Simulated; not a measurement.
How far is this KTe6Br from the hull?

The calculation used an electronic-structure code, DFT PBE, scalar-relativistic, plane waves, PAW. All cells share a 420 eV cutoff and Γ-centred k meshes spaced at most about 0.3 Å⁻¹ (about 0.25 or finer for metals, 2π included). No spin polarisation.

Formation energies are uncorrected and refer to the elements' standard structures at the same level. The references include crystalline Br.

Temperature and zero-point effects are left out. Spin–orbit coupling, which can matter for Te, is left out. The reference forms of Br and Te are held partly by dispersion forces, which this level lacks.

The competitors are the elements and 12 reference phases of this chemical system (from databases or known types, among them K2Te, K2Te3, K2TeBr6, K5Te3, KBr, KBr3, KTe, KTe3), relaxed at the same level; other known phases may be missing.

The candidate was reached from: random cell.

```
K Te Br
1.0
     6.63686    0.00000    0.00000
    -3.31843    5.74769    0.00000
     0.00000    0.00000    6.35371
K Te Br
1 6 1
Direct
  0.00000 0.00000 0.50000
  0.50000 0.00000 0.74338
  0.00000 0.50000 0.74338
  0.50000 0.50000 0.74338
  0.00000 0.50000 0.25661
  0.50000 0.00000 0.25661
  0.50000 0.50000 0.25661
  0.00000 0.00000 0.00000
```

Q: Is it stable, and against what?

A: Not stable. Its formation energy is -0.189 eV/atom. The lowest competing mixture at this composition is this:

| phase | space group | source | share of atoms | ΔE_f (eV/atom) |
| --- | --- | --- | --- | --- |
| Te | - | element | 0.7500 | 0.000 |
| KBr | Fm-3m (No. 225) | COD | 0.2500 | -1.769 |

The mixture lies at -0.442 eV/atom, and the candidate lies 0.25 eV/atom above it. The candidate matches no cell in the subsets of the Crystallography Open Database and the Materials Project at hand. A phase this far over the hull is unlikely to be made.
